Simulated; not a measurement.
An input:

Input:
```yaml
crystal:
  lattice:
    - [0.0, 2.6941352548, 2.6941352548]
    - [2.6941352548, 0.0, 2.6941352548]
    - [2.6941352548, 2.6941352548, 0.0]
  atoms:
    - { symbol: Si, position: [0.25, 0.25, 0.25] }
    - { symbol: Si, position: [0.75, 0.75, 0.75] }
    - { symbol: Ni, position: [0.0, 0.0, 0.0] }
kpoints:
  mp_grid: { grid: [13, 13, 13] }
  band_path:
    path:
      - [[0.0, 0.0, 0.0], [0.5, 0.0, 0.5], [0.625, 0.25, 0.625]]  # Γ-X-U
      - [[0.375, 0.375, 0.75], [0.0, 0.0, 0.0], [0.5, 0.5, 0.5], [0.5, 0.25, 0.75], [0.5, 0.0, 0.5]]  # K-Γ-L-W-X
    npoints: 18
basis: { xc_grid: 2 }
hamiltonian:
  xc: pbesol
  pseudopotentials: { paw: { folder: ./paw }, kind: paw }
scf:
  n_extra_bands: 8
  convergence: { dr2_threshold: 0.0000000001 }
  occupations: { method: gaussian, width: 0.05 }
checkpoint: { write: metal.run }
output:
  forces: true
  stress: true
  eigenvalues: true
  cutoff_correction: 700 eV
  dos:
    e_range: [-15.0, 12.0]
    de: 0.05
    nscf_kmesh: { grid: [20, 20, 20] }
    projected: { site_lists: { cell: [Ni, Si] } }
```

Q: How many symmetry operations and irreducible k-points will the run report?

A: 48 operations, 84 of 2197 k-points.

Q: With a cutoff of 420 eV, how many plane waves at Γ?

A: 749.

It took around 7 core-seconds (rough) on shared server cores.

Space group Fm-3m (fluorite or antifluorite type). The PBEsol relaxation kept the symmetry of its start; of distortions, only those at the zone centre were tested. No spin polarisation was allowed.

Potentials: the earlier of the program's two PAW sets. The files were generated under PBE; for other functionals the program regenerates the frozen cores, and for LDA and PBEsol the local potential too.

The program is a plane-wave DFT code.
